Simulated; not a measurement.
ZrO2:
```cif
data_O4Zr2
_chemical_formula_sum 'Zr2 O4'
_space_group_name_H-M_alt 'P42/nmc :1'
_space_group_IT_number 137
_space_group_name_Hall 'P 4n 2n -1n'
_cell_length_a 3.58844
_cell_length_b 3.58844
_cell_length_c 5.20008
_cell_angle_alpha 90.000
_cell_angle_beta 90.000
_cell_angle_gamma 90.000
loop_
_space_group_symop_operation_xyz
  'x, y, z'
  '-y+1/2, x+1/2, z+1/2'
  '-x, -y, z'
  'y+1/2, -x+1/2, z+1/2'
  'x+1/2, -y+1/2, -z+1/2'
  '-y, -x, -z'
  '-x+1/2, y+1/2, -z+1/2'
  'y, x, -z'
  '-x+1/2, -y+1/2, -z+1/2'
  'y, -x, -z'
  'x+1/2, y+1/2, -z+1/2'
  '-y, x, -z'
  '-x, y, z'
  'y+1/2, x+1/2, z+1/2'
  'x, -y, z'
  '-y+1/2, -x+1/2, z+1/2'
loop_
_atom_site_label
_atom_site_type_symbol
_atom_site_symmetry_multiplicity
_atom_site_Wyckoff_symbol
_atom_site_fract_x
_atom_site_fract_y
_atom_site_fract_z
_atom_site_occupancy
Zr1 Zr 2 a 0.00000 0.00000 0.00000 1
O1 O 4 d 0.00000 0.50000 0.19825 1
```

Relaxed at zero pressure with DFT-HSE06 with PAW potentials.

Task: The volume is raised by 6 % and shape and atoms relax at that volume. What pressure results, and how do the axes share the change?

Result: -8.7 GPa; a 1.3 %, b 1.3 %, c 3.2 %; the energy rises by 19 meV/atom.

Task: The gap sampled on the k-mesh is 5.74 eV before. And after?

Result: 5.72 eV.

Task: Give the new structure.

Result: 
Space group P4₂/nmc, origin choice 1 (No. 137); a = b = 3.6361 Å, c = 5.3687 Å, α = β = γ = 90.00°

```tsv
atom	site	symmetry	x	y	z
Zr	2a	-4m2	0.0000	0.0000	0.0000
O	4d	2mm.	0.0000	0.5000	0.1839
```

The phase is kept; no other phase was compared at this pressure.

Space group P4_2/nmc. This is a known high-temperature phase of the composition, computed here at zero pressure and temperature. The HSE06 relaxation kept the symmetry of its start; whether a distortion lowers the energy is not shown. The run is not spin-polarised. Spin–orbit coupling is left out wherever it is not named.

Potentials: the later of the program's two PAW sets.
